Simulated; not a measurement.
LiF (rock salt, Fm-3m) under volume change, the unnamed program at the PBE level (PAW), scaled uniformly.

```
V (Å³/atom)  E − E(relaxed) (meV/atom)  P (GPa)  gap on the k-mesh (eV)
-----------  -------------------------  -------  ----------------------
7.657                             16.9     7.72                    9.69
7.909                              7.1     4.74                    9.38
8.161                                …        …                       …
8.414                              0.0     0.01                    8.83
8.666                                …        …                       …
8.919                              5.7    -3.47                    8.35
9.171                             12.3    -4.84                    8.13
```

Task: Some entries are withheld; supply them.

Result: 
- 8.161, E − E(relaxed) (meV/atom): 1.7
- 8.161, P (GPa): 2.19
- 8.161, gap on the k-mesh (eV): 9.10
- 8.666, E − E(relaxed) (meV/atom): 1.5
- 8.666, P (GPa): -1.86
- 8.666, gap on the k-mesh (eV): 8.58

Task: What does a third-order Birch–Murnaghan fit give for V₀, B₀ and B′?

Result: V₀ = 8.41 Å³/atom, B₀ = 67.2 GPa, B′ = 4.1.

Task: How does the gap respond to pressure near equilibrium?

Result: dE_g/d ln V ≈ -8.6 eV, so dE_g/dP = −(dE_g/d ln V)/B₀ ≈ 130 meV/GPa (for the gap sampled on this mesh).

The cell was relaxed with PBE under the symmetry of its start.

Potentials: the later of the program's two PAW sets.
